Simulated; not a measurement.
InBi:
```cif
data_Bi2In2
_chemical_formula_sum 'In2 Bi2'
_space_group_name_H-M_alt 'P4/nmm :1'
_space_group_IT_number 129
_space_group_name_Hall 'P 4ab 2ab -1ab'
_cell_length_a 4.98191
_cell_length_b 4.98191
_cell_length_c 5.01750
_cell_angle_alpha 90.000
_cell_angle_beta 90.000
_cell_angle_gamma 90.000
loop_
_space_group_symop_operation_xyz
  'x, y, z'
  '-y+1/2, x+1/2, z'
  '-x, -y, z'
  'y+1/2, -x+1/2, z'
  'x+1/2, -y+1/2, -z'
  '-y, -x, -z'
  '-x+1/2, y+1/2, -z'
  'y, x, -z'
  '-x+1/2, -y+1/2, -z'
  'y, -x, -z'
  'x+1/2, y+1/2, -z'
  '-y, x, -z'
  '-x, y, z'
  'y+1/2, x+1/2, z'
  'x, -y, z'
  '-y+1/2, -x+1/2, z'
loop_
_atom_site_label
_atom_site_type_symbol
_atom_site_symmetry_multiplicity
_atom_site_Wyckoff_symbol
_atom_site_fract_x
_atom_site_fract_y
_atom_site_fract_z
_atom_site_occupancy
In1 In 2 a 0.00000 0.00000 0.00000 1
Bi1 Bi 2 c 0.50000 0.00000 0.39386 1
```

Relaxed at zero pressure with DFT-PBE with PAW potentials.

Task: The volume is raised by 3 % and shape and atoms relax at that volume. What pressure results, and how do the axes share the change?

Result: -0.9 GPa; a 0.5 %, b 0.5 %, c 1.9 %; the energy rises by 3 meV/atom.

Task: Give the new structure.

Result: 
Space group P4/nmm, origin choice 1 (No. 129); a = b = 5.009 Å, c = 5.113 Å, α = β = γ = 90.00°

```
atom  site  symmetry       x       y       z
----  ----  --------  ------  ------  ------
In      2a      -4m2  0.0000  0.0000  0.0000
Bi      2c       4mm  0.5000  0.0000  0.3855
```

The phase is kept; no other phase was compared at this pressure.

The workflow started from a Materials Project entry (that database holds measured and hypothetical structures alike); the Crystallography Open Database files this formula in space group No. 129, but the cells were not matched. Whether it is the stable phase at ambient conditions was not checked. The PBE relaxation kept the symmetry of its start; its stability against distortions is not shown here. Axis ratios of metals converge slowly with the k-mesh, so a and c are less sure than the volume. Spin–orbit coupling is left out wherever it is not named.

Potentials: the later of the program's two PAW sets.
